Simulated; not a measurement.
A nine-layer (9R) stacking polytype of diamond, with every C atom bonded to four others (space group R-3m, No. 166; C on 6c, C on 6c, C on 6c), under volume change, the unnamed program at the r²SCAN level (PAW), shape and atoms relaxed at each volume.

| V (Å³/atom) | E − E(relaxed) (meV/atom) | P (GPa) | gap on the k-mesh (eV) |
|---|---|---|---|
| 5.141 | 74.5 | 50.48 | 4.84 |
| 5.311 | 31.5 | 31.24 | 4.90 |
| 5.480 | 7.5 | 14.52 | 4.81 |
| 5.650 | 0.0 | 0.00 | 4.73 |
| 5.819 | 6.8 | -12.63 | 4.65 |
| 5.989 | 26.1 | -23.60 | 4.57 |
| 6.158 | 56.3 | -33.13 | 4.49 |

**Question.** What does a third-order Birch–Murnaghan fit give for V₀, B₀ and B′?

**Answer.** V₀ = 5.65 Å³/atom, B₀ = 451 GPa, B′ = 3.7.

The starting cell was built by geometry, not taken from a measured structure; it is not rhombohedral graphite, which has the same space group. It is not the phase usual at ambient conditions (space group No. 194, 227). The r²SCAN relaxation kept the symmetry of its start; whether a distortion lowers the energy is not shown.

Potentials: the later of the program's two PAW sets.
